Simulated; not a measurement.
## Ta3Ru: an elastic constant from a strain scan

The calculation used an electronic-structure code, DFT PBEsol, scalar-relativistic, plane waves, PAW. Cutoff 420 eV, Γ-centred 14×14×14 k-points, Gaussian smearing of 0.15 eV. Spin–orbit coupling is left out, which can shift energies with elements as heavy as these. No spin polarisation. Energies are free energies at this smearing, counted from the undisturbed cell; pressure is positive in compression.

Zero of the scan (relaxed at this level; with this scan's settings it stands at 0.1 GPa; it needn't be the usual structure):

```
Ta Ru
1.0
     0.00000    3.19614    3.19614
     3.19614    0.00000    3.19614
     3.19614    3.19614    0.00000
Ta Ru
3 1
Direct
  0.25000 0.25000 0.25000
  0.75000 0.75000 0.75000
  0.50000 0.50000 0.50000
  0.00000 0.00000 0.00000
```

The cell is strained by ε times the Voigt pattern (0, 0, 1, 0, 0, 0) (xx, yy, zz, yz, xz, xy; engineering shear) with fractional coordinates fixed. The cell holds 4 atoms in V0 = 65.30 Å³. The stress column is τ = (1/V0) dE/dε, got from the stress tensor σ (compression positive) at each point as −det(1 + εP) σ : P(1 + εP)⁻¹, with P the pattern as a tensor.

| ε | ΔE (meV/atom) | τ (GPa) |
| --- | --- | --- |
| -0.1000 | 261.369 | -57.162 |
| -0.0750 | 138.438 | -39.621 |
| -0.0500 | 57.789 | -24.092 |
| -0.0250 | 13.650 | -10.962 |
| 0.0000 | 0.000 | -0.116 |
| 0.0250 | 11.321 | 8.700 |
| 0.0500 | 43.038 | 15.993 |
| 0.0750 | 91.802 | 22.100 |
| 0.0875 | 121.644 | 24.712 |
| 0.1000 | ? | ? |

Q: Which combination of elastic constants does this scan measure, and how large is it?

A: For small ε, τ = τ0 + Kε with K = pᵀCp, which for this pattern is C11 in the cubic axes. The parabola through τ at ε = -0.0250, 0 and 0.0250 has slope K = 393 GPa at zero. The energies per cell, E = NΔE, of the same two points give K = 2[E(ε₊)/ε₊ − E(ε₋)/ε₋]/[(ε₊ − ε₋)V0] = 392 GPa, in agreement.

Q: Predict the withheld row at ε = 0.1000 from the harmonic law, and compare.

A: ΔE = V0(τ0 ε + Kε²/2)/N = 199.152 meV/atom and τ = 39.21 GPa. The calculation gives 154.628 meV/atom and 27.03 GPa: the energy lies 22 % below the harmonic value, as bonds soften when stretched.

In a metal these slopes depend on the k mesh and the smearing.

Run times: 10 of the runs behind this (PBEsol single point; inputs of 4 atoms) took 3.8 to 11 s of wall time each (median 7.8 s), on one thread of AMD EPYC 9R45 (Zen 5). Launch command: `dft run input.yaml --threads 1 --pin off --max-ram 2560MiB --backend cpu --events-out ev --progress --plain --runs-dir out`. The hosts were shared, so the times are rough. The program was a development build.
